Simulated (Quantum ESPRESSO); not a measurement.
```
YBrO
1.0
    1.91634     1.10640    10.03863
   -1.91634     1.10640    10.03863
    0.00000    -2.21280    10.03863
Y Br O
2 2 2
Cartesian
  0.00000   0.00000  21.49583
  0.00000   0.00000   8.62007
  0.00000   0.00000  26.77665
  0.00000   0.00000   3.33925
  0.00000   0.00000  19.22710
  0.00000   0.00000  10.88879
```
Geometry: a computed entry of the Materials Project; it was not checked against measured cells. It is YBrO in R-3m; whether this form has been observed was not checked. Stability against distortions was not tested. The run has no spin polarisation.

A lattice sum over point charges, one formal value an element (Y +3, Br -1, O -2), with no Sternheimer factor, costs far less than a self-consistent run. Taken along the main axis of each site's self-consistent tensor, it gives:

```csv
site,"V along that axis, point charges (a.u.)"
"Br (atoms 3, 4)",0.010
"O (atoms 5, 6)",-0.024
```

Q: How do the values of the PAW reconstruction of the field gradient on a scalar-relativistic PBE ground state (a modified build of Quantum ESPRESSO, JTH datasets) compare?

A: 
```json
[
 {"site": "Br", "Vzz, PAW (a.u.)": "0.541", "PAW over point charges": "55"},
 {"site": "O", "Vzz, PAW (a.u.)": "-0.175", "PAW over point charges": "7.3"}
]
```
  Cores are frozen. Against all-electron runs on small test molecules, this scheme's |Vzz| missed by −5 % on Br, −2 to +6 % on O.
